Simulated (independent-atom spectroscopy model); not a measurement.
# X-ray reflectivity of CaF₂ / Zr / Sn / Cr / Si

Calculated: specular X-ray reflectivity by Parratt recursion with Névot-Croce roughness and Henke factors; no beam divergence or background; θ is the grazing angle of incidence, not 2θ. Photon energy 17479.3 eV; layers from the top.

```
layer  density (g/cm³)  thickness (nm)  roughness of its top (nm)
 CaF₂                3            4.38                       0.55
   Zr             6.06             5.2                       0.71
   Sn             6.56            3.35                       0.34
   Cr             6.93            2.16                       0.54
   Si             2.33       substrate                       0.72
```

(θ (°), log₁₀ R): (0.080, -0.01), (0.110, -0.03), (0.140, -0.13), (0.170, -0.60), (0.200, -1.77), (0.230, -1.82), (0.260, -2.02), (0.290, -2.66), (0.320, -2.55), (0.350, -2.44), (0.380, -2.77), (0.410, -4.08), (0.440, -3.46), (0.470, -2.99), (0.500, -3.05), (0.530, -3.49), (0.560, -4.70), (0.590, -4.26), (0.620, -3.92), (0.650, -4.10), (0.680, -4.74), (0.710, -5.76), (0.740, -5.03), (0.770, -5.06), (0.800, -5.61), (0.830, -5.60), (0.860, -5.20), (0.890, -5.20), (0.920, -5.53), (0.950, -6.18), (0.980, -6.31), (1.010, -6.10), (1.040, -6.19), (1.070, -6.37), (1.100, -6.42), (1.130, -6.53), (1.160, -6.98), (1.190, -8.32), (1.220, -7.04), (1.250, -6.68)

The reflectivity stays below one half from 0.17° on. Away from its ends the grid shows 7 minima deeper than 0.02 in log₁₀ R, and log₁₀ R is -6.7 at 1.25°.
